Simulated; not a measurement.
With DFT-PBE with PAW potentials, K3IO in the anti-perovskite structure (Pm-3m) relaxes to a = 5.375 Å. O has 6 nearest neighbours from 2.69 Å (octahedral); I has 12 nearest neighbours from 3.80 Å (cuboctahedral). Against the elements it lies at -1.24 eV/atom, with no fitted shifts.

The Kohn–Sham gap is 1.04 eV (direct). The valence maximum lies at Γ and the conduction minimum at Γ. The electron mass is 0.32 mₑ (isotropic).

An equation-of-state fit gives a bulk modulus of 18.5 GPa.

The workflow started from an entry of the Crystallography Open Database (COD). Its standing as an ambient phase is unchecked. The PBE relaxation kept the symmetry of its start; whether a distortion lowers the energy is not shown. The references are the lowest solids computed at this level, not always the standard phases (solids in place of the gases). Scalar-relativistic: spin–orbit coupling is off unless named, which matters more the heavier the elements.

Potentials: the later of the program's two PAW sets.
